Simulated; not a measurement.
Relaxed candidate structures of Si₂Mo:

A. I4/mmm (No. 139), tI6; a = b = 3.2017 Å, c = 7.8186 Å, α = β = γ = 90.00°; Mo 2a (0.000, 0.000, 0.000); Si 4e (0.000, 0.000, 0.335)

B. P6₂22 (No. 180), hP9, AFLOW prototype AB2_hP9_180_d_j (C40, as in CrSi2); a = 4.5840 Å, b = 4.5840 Å, c = 6.5767 Å, α = 90.00°, β = 90.00°, γ = 120.00°; Mo 3c (0.500, 0.000, 0.000); Si 6i (0.164, 0.328, 0.000)

C. P-6m2 (No. 187), hP9; a = b = 5.523 Å, c = 5.604 Å, α = β = 90.00°, γ = 120.00°; Mo 2i (0.667, 0.333, 0.303); Mo 1a (0.000, 0.000, 0.000); Si 6n (0.187, 0.374, 0.290)

D. P4₁2₁2 (No. 92), tP12; a = b = 4.655 Å, c = 8.133 Å, α = β = γ = 90.00°; Mo 4a (0.359, 0.359, 0.000); Si 8b (0.304, 0.350, 0.316)

E. Cmcm (No. 63), oS12, AFLOW prototype A2B_oC12_63_2c_c (C49, as in ZrSi2); a = 3.443 Å, b = 15.012 Å, c = 3.390 Å, α = β = γ = 90.00°; Si 4c (0.000, 0.059, 0.250); Si 4c (0.000, 0.249, 0.750); Mo 4c (0.000, 0.374, 0.250)

F. C2/m (No. 12), mS6; a = 4.9344 Å, b = 4.8683 Å, c = 4.8057 Å, α = γ = 90.00°, β = 107.98°; Mo 2c (0.500, 0.500, 0.500); Si 2d (0.000, 0.500, 0.500); Si 2a (0.000, 0.000, 0.000)

### Question
Rank these by energy per atom (lowest first), as r2SCAN (plane waves to 500 eV, PAW, scalar-relativistic) gives it.

### Answer
A (reference, the lowest among the structures calculated here), B (+0.03 eV/atom), D (+0.25 eV/atom), E (+0.38 eV/atom), C (+0.77 eV/atom), F (+0.93 eV/atom)

Each run could gain symmetry but not lose that of its start, so entries can be saddle points. From databases, or of a type measured for this composition: I4/mmm, tI6 (A), and P6₂22, hP9 (B, the C40 form, known as a metastable phase in thin films); the others are generated cells (placed on structure types, drawn at random, substituted or restacked) that were not matched to a known phase here. Static energies at zero pressure. No spin polarisation in the result. Gaps of cells over 8 atoms come from the SCF mesh and high-symmetry points alone.
